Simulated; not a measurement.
A: MgTe (zinc blende), a = b = c = 6.439 Å, α = β = γ = 90.00°
B: Ag (fcc, Cu type), a = b = c = 4.054 Å, α = β = γ = 90.00°
C: W (fcc, Cu type), a = b = c = 3.9976 Å, α = β = γ = 90.00°
D: CaTiO$_{3}$ (cubic perovskite), a = b = c = 3.841 Å, α = β = γ = 90.00°

Scan: energy against volume (even scaling of the relaxed cell, symmetry kept). One method and one kind of scan serve all of them; meshes and ranges differ. All were relaxed with their symmetry unable to fall. CaTiO3 is run without spin polarisation. Spin-orbit coupling is left out. This is a high-temperature form of CaTiO3. This is one of several known forms of W; the measured ambient cells at hand have space group No. 229. This structure of MgTe comes from the Materials Project and wasn't matched to a measured cell, so whether it has been observed is unchecked; the measured ambient cells at hand have space group No. 186. W is run without spin polarisation.

**Question.** Put the candidates in order of bulk modulus (fitted), highest first, for PBEsol (plane waves to 420 eV, PAW, scalar-relativistic).

**Answer.** C (299 GPa), D (190 GPa), B (118 GPa), A (36.2 GPa)

(Under strain, the slope of the energy per volume gives the stress and its curvature an elastic modulus.)
